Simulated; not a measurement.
Input:

Input:
```yaml
crystal:
  lattice:
    - [3.870883785, 0.0, 0.0]
    - [-1.9354418925, 3.3522836929, 0.0]
    - [0.0, 0.0, 7.1468898782]
  atoms:
    - { symbol: Ga, position: [0.0, 0.0, 0.0] }
    - { symbol: Ga, position: [0.0, 0.0, 0.5] }
    - { symbol: Sb, position: [0.3333333333, 0.6666666667, 0.25] }
    - { symbol: Sb, position: [0.6666666667, 0.3333333333, 0.75] }
kpoints:
  mp_grid: { grid: [12, 12, 6] }
  band_path:
    path:
      - [[0.0, 0.0, 0.0], [0.5, 0.0, 0.0], [0.3333333333, 0.3333333333, 0.0], [0.0, 0.0, 0.0], [0.0, 0.0, 0.5], [0.5, 0.0, 0.5], [0.3333333333, 0.3333333333, 0.5], [0.0, 0.0, 0.5]]  # Γ-M-K-Γ-A-L-H-A
      - [[0.5, 0.0, 0.5], [0.5, 0.0, 0.0]]  # L-M
      - [[0.3333333333, 0.3333333333, 0.5], [0.3333333333, 0.3333333333, 0.0]]  # H-K
    npoints: 12
basis: { xc_grid: 2 }
hamiltonian:
  xc: pbesol
  pseudopotentials: { kind: paw }
scf:
  n_extra_bands: 8
  convergence: { dr2_threshold: 0.0000000001 }
  occupations: { method: gaussian, width: 0.05 }
checkpoint: { write: metal.run }
output:
  forces: true
  stress: true
  eigenvalues: true
  cutoff_correction: 700 eV
  dos:
    e_range: [-15.0, 12.0]
    de: 0.05
    nscf_kmesh: { grid: [19, 19, 9] }
    projected: { site_lists: { cell: [Ga, Sb] } }
```

Output (shortened):

```
Pseudopotential: Ga, paw, valence charge 13
Pseudopotential: Sb, paw, valence charge 15
Functional definition: PBEsol
Crystal: 4 atoms, lattice volume = 92.740 Å³
Basis set: ecut = 420 eV, 1835 PW (Γ), exchange–correlation on 54×54×96 points (8 copies of the dense FFT grid, shifted against one another)
Bands: 36, of which v1, the nominal top of the filled ones, is band 28 counted from 1 (27 counted from 0)
Symmetry: 24 space group operations
Space group: P63/mmc (ITA 194), of the structure as read, at distance tolerance 4.5e-5 Å
k-points: 76 of 864
SCF iter   1: F=—  HF=-20302.416297 eV  |F-HF|=—  |Δ(HF+E_count)|=         —  Δρ=2.82e-3  dr2=5.60e-3  ethr=1.77e-3  ⟨swp⟩=6.2  Hψ=11193  notcnv=0  defer=4
preconditioner: auto → Kerker (q_TF=auto, 2.508 Å⁻¹)
SCF iter   2: F=—  HF=-20302.411697 eV  |F-HF|=—  |Δ(HF+E_count)|=   4.60e-3  Δρ=1.74e-3  dr2=2.73e-3  ethr=1.00e-5  ⟨swp⟩=2.1  Hψ=4745  notcnv=0  defer=32
SCF iter   3: F=—  HF=-20302.411332 eV  |F-HF|=—  |Δ(HF+E_count)|=   3.64e-4  Δρ=6.16e-4  dr2=3.51e-4  ethr=4.87e-6  ⟨swp⟩=2.0  Hψ=4641  notcnv=0  defer=32
SCF iter   4: F=—  HF=-20302.411189 eV  |F-HF|=—  |Δ(HF+E_count)|=   1.44e-4  Δρ=2.58e-4  dr2=5.59e-5  ethr=6.27e-7  ⟨swp⟩=2.2  Hψ=3690  notcnv=0  defer=32
SCF iter   5: F=—  HF=-20302.411177 eV  |F-HF|=—  |Δ(HF+E_count)|=   1.21e-5  Δρ=1.51e-4  dr2=2.09e-5  ethr=9.98e-8  ⟨swp⟩=2.0  Hψ=4640  notcnv=0  defer=32
SCF iter   6: F=—  HF=-20302.411169 eV  |F-HF|=—  |Δ(HF+E_count)|=   7.32e-6  Δρ=4.69e-5  dr2=1.89e-6  ethr=3.73e-8  ⟨swp⟩=2.0  Hψ=4641  notcnv=0  defer=32
SCF iter   7: F=—  HF=-20302.411171 eV  |F-HF|=—  |Δ(HF+E_count)|=   1.89e-6  Δρ=8.64e-6  dr2=1.26e-7  ethr=3.37e-9  ⟨swp⟩=2.0  Hψ=4629  notcnv=0  defer=32
SCF iter   8: F=—  HF=-20302.411171 eV  |F-HF|=—  |Δ(HF+E_count)|=   2.46e-9  Δρ=1.38e-6  dr2=3.29e-9  ethr=2.25e-10  ⟨swp⟩=2.0  Hψ=3113  notcnv=0  defer=32
SCF iter  10: F=-20302.411171 eV  HF=-20302.411171 eV  |F-HF|=7.28e-12  |Δ(HF+E_count)|=  1.24e-10  Δρ=1.01e-7  dr2=9.20e-12  ethr=1.00e-12  ⟨swp⟩=9.2  Hψ=11961  notcnv=0
SCF 1 converged in 10 iterations: F = -20302.411171 eV  dr2 = 9.20e-12
NSCF: frozen V_eff on 111 k-points
NSCF: frozen V_eff on 200 k-points
SCF converged after 10 iterations
Free energy (F): -20302.411171 eV
Harris-Foulkes:  -20302.411171 eV  (|F-HF|=7.28e-12)
Internal energy: -20302.410195 eV  (E = F + TS)
E sigma→0 (E₀):  -20302.410683 eV
Entropy (-TS):   -0.000977 eV (-0.244 meV/atom)
Estimated correction to a cutoff of 700 eV: -0.005763 eV
Fermi energy:    10.199315 eV
--- Per-component energies (eV) ---
  E_band       = -376.915226
  E_kinetic    = 646.566085
  E_local      = -6700.481069  (includes V_loc(G=0)·N_el)
  E_nonlocal   = 1576.913249
  E_hartree    = 3107.425596
  E_xc         = -413.306382
  E_vxc        = -310.900107  (∫ρ·V_xc dr)
  E_paw        = -12894.253358  (= ΣΔE_a)
  E_vpaw       = -1803.864255  (= ΣTr[D̂ρ^β])
  E_aug_tail   = -0.000253  (compensation charges beyond the density's cutoff)
  E_ewald      = -5627.663731
  E_core_change = 2.389670  (= ΣΔE_core)
  E_smearing   = -0.000977  (= −TS)
  E_closure    = 0.000000  (closes the sum)
  Σ components = -20302.411171   (vs F -20302.411171, Δ=0.00e0)
  [band-id]    e_kinetic+e_local+e_nonlocal+2·e_hartree+e_vxc+e_vpaw+e_augmentation_tail = -376.915158   (vs E_band -376.915226, Δ=6.80e-5)
--- Forces (eV/Å), atoms counted from 1 ---
  atom   1  Ga     0.00000000     0.00000000     0.00000000
  atom   2  Ga     0.00000000     0.00000000     0.00000000
  atom   3  Sb     0.00000000     0.00000000     0.00000000
  atom   4  Sb     0.00000000     0.00000000     0.00000000
  max |Σ_I F_I| component: 1.85e-17 eV/Å
--- Stress (GPa, compression-positive) ---
        0.001594       0.000000       0.000000
        0.000000       0.001594       0.000000
        0.000000       0.000000      -0.002471
  P = ⅓ Tr σ = 0.0002 GPa (0.002 kbar)
--- Band table (eV; the first three rows and the last of 76) ---
  k-point 0: bands = ["-18.5676", "-18.5676", "-18.5676", "-18.5676", "-18.5538", "-18.5538", "-18.5491", "-18.5491", "-18.5470", "-18.5431", "-4.5906", "-4.5906", "-4.5876", "-4.5634", "-4.5634", "-4.5459", "-4.5459", "-4.5348", "-4.5348", "-4.5286", …
  k-point 1: bands = ["-18.5676", "-18.5676", "-18.5676", "-18.5676", "-18.5535", "-18.5535", "-18.5495", "-18.5495", "-18.5467", "-18.5433", "-4.5887", "-4.5887", "-4.5834", "-4.5651", "-4.5651", "-4.5453", "-4.5453", "-4.5357", "-4.5357", "-4.5323", …
  k-point 2: bands = ["-18.5676", "-18.5676", "-18.5676", "-18.5676", "-18.5526", "-18.5526", "-18.5503", "-18.5503", "-18.5460", "-18.5441", "-4.5835", "-4.5835", "-4.5721", "-4.5699", "-4.5699", "-4.5434", "-4.5434", "-4.5426", "-4.5379", "-4.5379", …
  k-point 75: bands = ["-18.5596", "-18.5596", "-18.5573", "-18.5573", "-18.5570", "-18.5570", "-18.5570", "-18.5570", "-18.5345", "-18.5345", "-4.6162", "-4.6162", "-4.5910", "-4.5910", "-4.5385", "-4.5385", "-4.5381", "-4.5381", "-4.5345", "-4.5345", …
```

Cost: around 60 core-seconds (rough) on shared cores.

Space group P6_3/mmc (NiAs type). The start of the workflow was typed in or built on a structure type; neither database checked (COD, Materials Project) lists it. It is not the phase usual at ambient conditions (space group No. 216). The cell was relaxed with PBEsol under the symmetry of its start; of distortions, only those at the zone centre were tested. Scalar-relativistic: spin–orbit coupling is off unless named, which matters more the heavier the elements.

Potentials: the later of the program's two PAW sets.

The program is a plane-wave DFT code.
